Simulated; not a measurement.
PbS (rock salt)

```yaml
crystal:
  lattice:
    - [0.00000, 3.00453, 3.00453]
    - [3.00453, 0.00000, 3.00453]
    - [3.00453, 3.00453, 0.00000]
  atoms:
    - { symbol: Pb, position: [0.00000, 0.00000, 0.00000] }
    - { symbol: S, position: [0.50000, 0.50000, 0.50000] }
```

This relaxed cell (volume V₀) is scaled evenly in all directions, its shape held. Symmetry pins the atoms to their sites.

These are PBE (plane waves to 420 eV, PAW, scalar-relativistic) values and carry that method's errors. k mesh 10×10×10 (Γ-centred), Fermi-Dirac smearing 0.05 eV. Compression counts positive. PbS was relaxed with its symmetry unable to fall. Spin-orbit coupling is left out, though Pb is heavy. The relaxation of PbS began in Pnma and ended in this group.

At one point of the scan the stress tensor (GPa) is:

```
  -4.09     0.00     0.00
   0.00    -4.09     0.00
   0.00     0.00    -4.09
```

Which point is it?
A) V/V₀ = 1.020
B) V/V₀ = 1.100
C) V/V₀ = 1.060
D) V/V₀ = 1.040

B, V/V₀ = 1.100

(A scan under strain: stresses follow from slopes of the energy per volume, elastic moduli from its curvatures.)
